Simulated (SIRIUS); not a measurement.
A self-consistent single point of TaN (P6/mmm, 6 atoms in the cell; from COD 9008975).

```
TaN
1.0
    5.19100     0.00000     0.00000
   -2.59550     4.49554     0.00000
    0.00000     0.00000     2.90800
Ta N
3 3
Direct
  0.00000   0.00000   0.00000
  0.33333   0.66667   0.50000
  0.66667   0.33333   0.50000
  0.50000   0.00000   0.00000
  0.50000   0.50000   0.00000
  0.00000   0.50000   0.00000
```

Level of theory: PBE, PseudoDojo 0.5 standard norm-conserving PBE (tails mended) pseudopotentials (plane waves; SIRIUS).

SIRIUS settings:

parameters.ngridk: 4 4 6
parameters.xc_functionals: [XC_GGA_X_PBE, XC_GGA_C_PBE]
parameters.gk_cutoff: 9.165 1/bohr
parameters.pw_cutoff: 18.331 1/bohr
parameters.shiftk: 1 1 1
parameters.smearing: fermi_dirac
parameters.smearing_width: 0.00367493 Ha
potentials: PseudoDojo 0.5 standard norm-conserving PBE (tails mended) pseudopotentials
parameters.electronic_structure_method: pseudopotential
parameters.num_bands: 32
parameters.num_mag_dims: 0
parameters.num_dft_iter: 100
parameters.energy_tol: 1e-07 Ha
parameters.density_tol: 1e-06
mixer.type: anderson
mixer.beta: 0.5
mixer.use_hartree: true

Results:

- Number of valence electrons = 54
- Number of bands = 32
- Number of k-points after the program's reduction = 18
- Number of plane waves (most at a k-point) = 5972
- Number of SCF iterations = 15
- FFT grid = 60 × 60 × 36
- Free energy E − TS = -6165.9761 eV
- Fermi level (on the code's own zero) = 19.53 eV
- Pressure = 8.84 GPa

Stress (GPa, positive for compression):
```
8.71  0.00  0.00
0.00  8.71  0.00
0.00  0.00  9.11
```

For comparison: a first run (DFT, PBE, plane waves, SSSP 1.1.2 precision PBE pseudopotentials) was changed to give this one (parameters.gk_cutoff: 9.487 1/bohr → 9.165 1/bohr; parameters.pw_cutoff: 30 1/bohr → 18.331 1/bohr; pseudopotentials: SSSP 1.1.2 precision PBE pseudopotentials → PseudoDojo 0.5 standard norm-conserving PBE (tails mended) pseudopotentials), and from it to this one the pressure goes from 9.28 to 8.84 GPa.

The starting cell comes from an entry of a crystal-structure database; it serves only as a starting point and was not checked for soundness. No clean gap shows at this smearing width and mesh (spacing up to 0.36 Å⁻¹); the mesh is coarse for partly filled bands, so the values carry mesh errors.

Cost on one core: roughly 60 core-seconds.

“Tails mended”: in these copies of the files the far tail of each local potential was reset to the Coulomb form.
